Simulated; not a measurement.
SrGa4 in space group I4/mmm (No. 139; Sr on 2a, Ga on 4e, Ga on 4d) at seven volumes, DFT-PBE with PAW potentials, shape and atoms relaxed at each. One row is withheld.

```csv
V (Å³/atom),P (GPa)
19.866,5.57
20.521,3.37
21.176,1.53
21.831,0.00
22.485,-1.29
23.140,-2.38
23.795,?
```

Fit the shown pressures and predict the withheld one.

P = (3/2)B₀(x^(7/2) − x^(5/2))[1 + (3/4)(B′ − 4)(x − 1)] with x = (V₀/V)^(2/3). Least squares on the six rows gives V₀ = 21.829 Å³/atom, B₀ = 46.9 GPa, B′ = 4.87. At V = 23.795, x = 0.9441 and P = -3.28 GPa. The run itself gave -3.31 GPa.

The workflow started from an entry of the Crystallography Open Database (COD). Its standing as an ambient phase is unchecked. The cell was relaxed with PBE under the symmetry of its start; whether a distortion lowers the energy is not shown.

Potentials: the later of the program's two PAW sets.
